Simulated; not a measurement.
A starting guess for Ca:

```xyz
1
Lattice="0.0000 2.7900 2.7900 2.7900 0.0000 2.7900 2.7900 2.7900 0.0000" Properties=species:S:1:pos:R:3 pbc="T T T"
Ca     0.0000     0.0000     0.0000
```

Task: What pressure does DFT-PBEsol with PAW potentials find here?

Result: -1.1 GPa.

Task: Cell and atoms are relaxed under the start's symmetry. What changes?

Result: The volume shrinks by 6.6 % and the energy changes by -10 meV/atom; space group Fm-3m. Structure at the end of this first relaxation, on a coarse k-mesh:
```xyz
1
Lattice="0.0000 2.7275 2.7275 2.7275 0.0000 2.7275 2.7275 2.7275 0.0000" Properties=species:S:1:pos:R:3 pbc="T T T"
Ca     0.0000     0.0000     0.0000
```

The PBEsol relaxation kept the symmetry of its start.

Potentials: the earlier of the program's two PAW sets. The files were generated under PBE; for other functionals the program regenerates the frozen cores, and for LDA and PBEsol the local potential too.
